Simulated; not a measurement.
SrTiO$_{3}$:
```yaml
crystal:
  lattice:
    - [3.90754, 0.00000, 0.00000]
    - [0.00000, 3.90754, 0.00000]
    - [0.00000, 0.00000, 3.90754]
  atoms:
    - { symbol: Sr, position: [0.00000, 0.00000, 0.00000] }
    - { symbol: Ti, position: [0.50000, 0.50000, 0.50000] }
    - { symbol: O, position: [0.50000, 0.00000, 0.50000] }
    - { symbol: O, position: [0.00000, 0.50000, 0.50000] }
    - { symbol: O, position: [0.50000, 0.50000, 0.00000] }
```

Relaxed with r²SCAN.

Question: Give charges and volumes of the independent atoms from Bader basins, plane-wave PAW r²SCAN.

Answer: 

```tsv
atom	Bader charge (e)	Bader volume (Å³)
Sr1	+1.63	15.5
Ti2	+2.34	6.7
O3	-1.32	12.5
```

Space group Pm-3m (cubic perovskite). Symmetry was held in the r²SCAN relaxation. At this level the phase is dynamically unstable (imaginary phonons). The run is not spin-polarised.

Potentials: the earlier of the program's two PAW sets. The files were generated under PBE; for other functionals the program regenerates the frozen cores, and for LDA and PBEsol the local potential too.
